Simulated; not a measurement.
Data:

KCl:
```cif
data_ClK
_chemical_formula_sum 'K1 Cl1'
_space_group_name_H-M_alt 'P 1'
_space_group_IT_number 1
_cell_length_a 4.41467
_cell_length_b 4.41467
_cell_length_c 4.41467
_cell_angle_alpha 60.000
_cell_angle_beta 60.000
_cell_angle_gamma 60.000
loop_
_space_group_symop_operation_xyz
  'x, y, z'
loop_
_atom_site_label
_atom_site_type_symbol
_atom_site_fract_x
_atom_site_fract_y
_atom_site_fract_z
_atom_site_occupancy
K1 K 0.00000 0.00000 0.00000 1
Cl1 Cl 0.50000 0.50000 0.50000 1
```

This is the PBEsol-relaxed structure.

All from DFT-PBEsol with PAW potentials, unless another level is named. Give the Born charges (a third of the trace).

K +1.12, Cl -1.12 e.

Give the electronic dielectric constant ε∞ (DFPT).

2.38.

Space group Fm-3m (rock salt). The cell was relaxed with PBEsol under the symmetry of its start.

Potentials: the later of the program's two PAW sets.
